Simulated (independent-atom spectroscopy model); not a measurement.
## Cu₃P₂O₈: photoelectron survey

Material: Cu₃P₂O₈, density 4.492 g/cm³ (from a cell in the Crystallography Open Database). Peak areas are calculated for a homogeneous solid (computed cross sections, dipole angular factors, TPP-2M paths, tabulated binding energies of the elements, no chemical shifts). The TPP-2M gap parameter is set to 0, which shortens the paths if the solid is an insulator. The tabulated P 2p energy lies about 5 eV above that of elemental phosphorus, near the values of phosphates. At this photon energy non-dipole terms are ignored and TPP-2M is extrapolated. Listed are full shells bound by more than 14 eV, with kinetic energy above 150 eV and area above 1 % of the strongest (a doublet is listed only if both partners pass the cuts on binding and kinetic energy, and then whole if its stronger partner passes 1 %); Auger lines and the 2s levels of N, O and F are left out, and shallow levels are bands in real solids.

Conditions: photon energy 9251.7 eV, 54.7° between source and analyser.

```
binding energy (eV)  assignment  relative intensity
               75.1    Cu 3p3/2                 6.7
               77.3    Cu 3p1/2                 3.7
              122.5       Cu 3s                15.3
              189.3        P 2s                 6.2
              532.0        O 1s                27.5
              932.7    Cu 2p3/2                48.2
              952.3    Cu 2p1/2                26.3
             1096.7       Cu 2s                96.5
             2145.5        P 1s                76.9
             8979.0       Cu 1s               100.0
```
